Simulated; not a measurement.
SiO2:
```yaml
crystal:
  lattice:
    - [0.00000, 3.68910, 3.68910]
    - [3.68910, 0.00000, 3.68910]
    - [3.68910, 3.68910, 0.00000]
  atoms:
    - { symbol: Si, position: [0.75000, 0.75000, 0.75000] }
    - { symbol: Si, position: [0.50000, 0.50000, 0.50000] }
    - { symbol: O, position: [0.62500, 0.62500, 0.12500] }
    - { symbol: O, position: [0.62500, 0.12500, 0.62500] }
    - { symbol: O, position: [0.62500, 0.62500, 0.62500] }
    - { symbol: O, position: [0.12500, 0.62500, 0.62500] }
```

x, y and z are the axes in which the lattice vectors are written.

Task: Give the high-frequency dielectric tensor and the Born effective charge tensors of the independent atoms from DFPT, LDA in a plane-wave PAW code.

Result: 
ε∞:
```
2.09  0.00  0.00
0.00  2.09  0.00
0.00  0.00  2.09
```
Z* of atom 1 (Si), rows: field, columns: displacement, in e:
```
3.47  0.00  0.00
0.00  3.47  0.00
0.00  0.00  3.47
```
Z* of atom 3 (O), rows: field, columns: displacement, in e:
```
-1.74  -0.73   0.73
-0.73  -1.74   0.73
 0.73   0.73  -1.74
```

Space group Fd-3m. This is a known high-temperature phase of the composition, computed here at zero pressure and temperature. Symmetry was held in the LDA relaxation. At this level the phase is dynamically unstable (imaginary phonons).

Potentials: the later of the program's two PAW sets.
